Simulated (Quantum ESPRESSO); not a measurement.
```
LuBrO
1.0
    3.76315     0.00000     0.00000
    0.00000     3.76315     0.00000
    0.00000     0.00000     8.57138
Lu Br O
2 2 2
Cartesian
  0.00000   1.88157   3.11840
  1.88157   0.00000   5.45298
  1.88157   0.00000   1.47002
  0.00000   1.88157   7.10136
  0.00000   0.00000   4.28569
  1.88157   1.88157   4.28569
```
The cell was made here from a computed Materials Project entry: strained by -2 % along the unique axis and by +1 % across it, atoms relaxed (PBE without dispersion, pw.x of a modified build of Quantum ESPRESSO, symmetry kept). The parent is LuBrO in P4/nmm; whether this form has been observed was not checked. Stability against distortions was not tested. The layers lie 2.9 Å apart; this gap hangs on dispersion, and neither it nor the stacking was checked against the measured crystal. The run has no spin polarisation.

A lattice sum over point charges, one formal value an element (Lu +3, Br -1, O -2), with no Sternheimer factor, costs far less than a self-consistent run. Taken along the main axis of each site's self-consistent tensor, it gives:

| site | V along that axis, point charges (a.u.) |
|---|---|
| Lu (atoms 1, 2) | 0.007 |
| Br (atoms 3, 4) | -0.013 |
| O (atoms 5, 6) | 0.013 |

Problem. How do the values of the PAW reconstruction of the field gradient on a scalar-relativistic PBE ground state (Quantum ESPRESSO, JTH datasets) compare?

Solution. 
```csv
site,"Vzz, PAW (a.u.)",PAW over point charges
Lu,1.652,230
Br,-0.848,65
O,0.186,14
```
  Cores are frozen. Against all-electron runs on small test molecules, this scheme's |Vzz| missed by −5 % on Br, −2 to +6 % on O. Lu had no test against all-electron runs. Spin–orbit coupling is left out, a limit on Lu.
